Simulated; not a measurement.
ZnO:
Space group P6₃mc (No. 186); a = 3.2349 Å, b = 3.2349 Å, c = 5.2119 Å, α = 90.00°, β = 90.00°, γ = 120.00°

| atom | site | symmetry | x | y | z |
|---|---|---|---|---|---|
| Zn | 2b | 3m. | 0.6667 | 0.3333 | 0.0024 |
| O | 2b | 3m. | 0.3333 | 0.6667 | 0.1228 |

Relaxed at zero pressure with the unnamed program at the r²SCAN level (PAW).

The volume is lowered by 9 % and shape and atoms relax at that volume. What pressure results, and how do the axes share the change?

17.4 GPa; a -3.0 %, b -3.0 %, c -3.2 %; the energy rises by 53 meV/atom.

The gap sampled on the k-mesh is 1.24 eV before. And after?

1.38 eV.

Give the new structure.


Space group P6₃mc (No. 186); a = b = 3.136 Å, c = 5.046 Å, α = β = 90.00°, γ = 120.00°

```json
[
 {"atom": "Zn", "site": "2b", "symmetry": "3m.", "x": "0.6667", "y": "0.3333", "z": "0.0025"},
 {"atom": "O", "site": "2b", "symmetry": "3m.", "x": "0.3333", "y": "0.6667", "z": "0.1227"}
]
```

The phase is kept; no other phase was compared at this pressure.

Space group P6_3mc (wurtzite). The cell was relaxed with r²SCAN under the symmetry of its start; phonons on a q-mesh show no instability at zero pressure, and none were computed for the compressed cell.

Potentials: the later of the program's two PAW sets.
